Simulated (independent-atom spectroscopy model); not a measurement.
## X-ray reflectivity of CdTe / AlN / W / Ta / SiC

Simulated: specular X-ray reflectivity by Parratt recursion with Névot-Croce roughness and Henke factors; no beam divergence or background; θ is the grazing angle of incidence, not 2θ. Photon energy 8047.8 eV; layers from the top.

```
layer  density (g/cm³)  thickness (nm)  roughness of its top (nm)
 CdTe             5.63            22.4                       0.14
  AlN             2.98            21.4                       0.23
    W            17.74            39.2                       0.29
   Ta            14.22            6.47                       0.66
  SiC             3.21       substrate                        0.5
```

(θ (°), log₁₀ R): (0.060, -0.02), (0.070, -0.02), (0.080, -0.03), (0.090, -0.03), (0.100, -0.03), (0.110, -0.04), (0.120, -0.04), (0.130, -0.04), (0.140, -0.05), (0.150, -0.05), (0.160, -0.06), (0.170, -0.06), (0.180, -0.07), (0.190, -0.07), (0.200, -0.08), (0.210, -0.09), (0.220, -0.10), (0.230, -0.11), (0.240, -0.12), (0.250, -0.13), (0.260, -0.15), (0.270, -0.17), (0.280, -0.23), (0.290, -0.19), (0.300, -0.22), (0.310, -0.29), (0.320, -0.39), (0.330, -0.59), (0.340, -1.07), (0.350, -0.92), (0.360, -0.51), (0.370, -0.48), (0.380, -0.68), (0.390, -1.17), (0.400, -1.04), (0.410, -0.60), (0.420, -0.44), (0.430, -0.42), (0.440, -0.49), (0.450, -0.63)

The reflectivity stays below one half from 0.32° on. Away from its ends the grid shows 3 minima deeper than 0.02 in log₁₀ R, and log₁₀ R is -0.6 at 0.45°.
